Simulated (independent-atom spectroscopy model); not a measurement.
KTe₂F₉: X-ray fluorescence

Material: KTe₂F₉, density 4.1 g/cm³ (from a DFT-relaxed cell). Calculated with the Sherman equation for a thick sample under monochromatic light: primary fluorescence only, ideal detector. Only a fixed set of main lines is modelled (Kα, Kβ; from Sc Lℓ, Lη, Lα, Lβ1-4,6,15, Lγ1-3; from Gd Mα and Mβ, which are rough), and Siegbahn partners within 80 eV are merged at their weighted mean. Lines under 1 keV or 0.3 % are left out.

Input settings:

```yaml
task: "xrf"
elements: ["K", "Te", "F"]
counts: [1, 2, 9]
density: 4.1   # g/cm^3
photon_energy: 17.479   # keV
incidence_angle: 90   # deg
take_off_angle: 30   # deg
```

Conditions: 17.479 keV photons, incidence 90°, take-off 30° from the surface.

```
energy (keV)  assignment  relative intensity  depth (μm)
       3.313     K Kα1,2                30.4         3.1
       3.335       Te Lℓ                 3.6         3.1
       3.590     K Kβ1,3                 4.3         3.8
       3.606       Te Lη                 1.9         3.8
       3.768    Te Lα1,2               100.0         3.3
       4.029      Te Lβ1                68.3         3.9
       4.101    Te Lβ3,4                50.0         4.1
       4.173      Te Lβ6                 1.0         4.3
       4.302   Te Lβ2,15                18.6         4.6
       4.572      Te Lγ1                 5.9         2.5
       4.829    Te Lγ2,3                 5.6         2.2
```

The depth is the 1/e sampling depth of each line in this geometry.

No peak is listed for F: its lines are not excited, lie outside the range or fall under the cut.
